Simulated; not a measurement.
**How settings move the G0W0 gap of MgSnP2 (ordering on zincblende)**

An ordered 4-atom cell of MgSnP2 on the zincblende lattice (P-4m2), relaxed with r2SCAN; one-shot G0W0 without spin-orbit coupling. (Calculated; spin-unpolarised; the phase may be known or hypothetical.)

```
CELL_PARAMETERS angstrom
4.08476 0.00000 0.00000
0.00000 4.08476 0.00000
0.00000 0.00000 5.96985
ATOMIC_POSITIONS crystal
Mg 0.00000 0.00000 0.00000
P 0.00000 0.50000 0.24852
Sn 0.50000 0.50000 0.50000
P 0.50000 0.00000 0.75148
```

Gaps are read over the mesh points alone. G0W0 values are finite-basis, finite-mesh values.
```
 start       potentials      frequency model   mesh  empty bands  screening cutoff (eV)  Kohn-Sham gap (eV)  G0W0 gap (eV)       rough cost
   PBE              PAW  contour deformation  4×4×2          161                     80                0.62           1.19  70 core-seconds
   PBE              PAW  contour deformation  4×4×2          374                    140                0.62           1.17   7 core-minutes
   PBE              PAW  contour deformation  4×4×2          688                    210                0.62           1.15  28 core-minutes
 HSE06              PAW  contour deformation  4×4×2          374                    140                1.40           1.66  13 core-minutes
   LDA              PAW  contour deformation  4×4×2          374                    140                0.43           1.05   7 core-minutes
r2SCAN              PAW  contour deformation  4×4×2          374                    140                0.98           1.46   7 core-minutes
   PBE              PAW     Godby-Needs pole  4×4×2          374                    140                0.62           1.26   7 core-minutes
   PBE              PAW  contour deformation  6×6×4          161                     80                0.63           1.28  10 core-minutes
   PBE  norm-conserving  contour deformation  4×4×2          374                    140                0.61           1.17  14 core-minutes
```

The quasiparticle gap on this mesh is 1.15 eV (direct at Γ), against 0.62 eV from PBE: +0.53 eV. Renormalisation factors Z lie between 0.68 and 0.74.

Raising bands and cutoff together moves the gap by -0.02 eV (80 to 140 eV), then -0.02 eV (140 to 210 eV); the last step is small, which bounds nothing strictly. Starting from HSE06 (1.40 eV against PBE's 0.62 eV) gives 1.66 eV, +0.49 eV from G0W0@PBE at the same screening cutoff. Starting from LDA (0.43 eV against PBE's 0.62 eV) gives 1.05 eV, -0.12 eV from G0W0@PBE at the same screening cutoff. Starting from r2SCAN (0.98 eV against PBE's 0.62 eV) gives 1.46 eV, +0.29 eV from G0W0@PBE at the same screening cutoff. The Godby-Needs plasmon pole differs from contour deformation by +0.09 eV. A 6×6×4 mesh in place of 4×4×2 changes the opening over PBE by +0.08 eV (the gap on the mesh by +0.09 eV). Norm-conserving potentials (wave cutoff 1143 eV against 420 eV) shift the quasiparticle gap by 0.00 eV and the PBE gap by -0.01 eV. On these meshes the dielectric constant comes out too large, which adds an error that these runs don't bound. r2SCAN runs take a wave cutoff of 500 eV.

Hardware for the timed runs behind this: 2 threads of Arm Neoverse V1. The hosts were shared, and the program was a development build.
